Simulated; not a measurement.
Na2CO3 in space group P6_3/mmc (No. 194; Na on 2c, Na on 2a, C on 2d, O on 6h), plane-wave PAW PBE. The conduction-band minimum lies at Γ, with 1 equivalent valley. Second derivatives d²E/dk² of the lowest band at one valley (eV·Å²), along Cartesian directions:

```tsv
direction	d²E/dk²
[100]	12.37
[010]	12.37
[001]	12.75
[110]	12.37
[101]	12.56
[011]	12.56
```

Q: Find the principal effective masses, the density-of-states mass and the conductivity mass.

A: Off-diagonal terms follow from H_xy = H[110] − (H_xx + H_yy)/2, and m*/mₑ = 7.620 eV·Å² over each eigenvalue: 0.60, 0.62, 0.62. One valley's DOS mass (m₁m₂m₃)^(1/3) = 0.61, conductivity mass 3/(Σ 1/mᵢ) = 0.61 mₑ.

Q: What effective density of states Nc follows at 300 K for parabolic valleys?

A: Nc = 2.509e19 × 1 × (0.61)^(3/2) ≈ 1.2e19 cm⁻³.

The first step of the workflow began from a Materials Project structure, measured or hypothetical; the Crystallography Open Database copy checked does not list it. COD files the formula under space group No. 12, so this cell is another polymorph or a model. Whether it is the stable phase at ambient conditions was not checked. Symmetry was held in the PBE relaxation; whether a distortion lowers the energy is not shown.

Potentials: the later of the program's two PAW sets.

Edges and masses are those of Kohn–Sham bands, whose gap is no quasiparticle gap.
